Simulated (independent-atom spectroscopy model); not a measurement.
Electron backscattering and penetration of ZnSiP₂

Material: ZnSiP₂, density 3.418 g/cm³ (from a DFT-relaxed cell). Simulated by single-scattering Monte Carlo in a thick homogeneous target (6000 tracks per energy, so values carry statistical noise): Dirac partial-wave elastic cross sections of free atoms and continuous slowing down by the Joy-Luo formula, without straggling or secondary electrons. Tracks are followed down to 3 % of the beam energy or 100 eV, whichever is larger.

Beam tilt 0° from the normal.

| beam (keV) | backscatter coefficient | mean exit energy / beam energy | depth holding 99 % of tracks (nm) | median deposition depth (nm) | radius holding 90 % of exits (nm) |
| --- | --- | --- | --- | --- | --- |
| 2 | 0.25 | 0.66 | 65 | 21 | 34 |
| 7 | 0.24 | 0.65 | 450 | 150 | 250 |
| 50 | 0.22 | 0.63 | 12000 | 4200 | 7600 |

Run: 2.0 s of CPU time on 1 thread of Intel(R) Xeon(R) Processor @ 2.60GHz (shared host), peak memory 0.87 GiB.
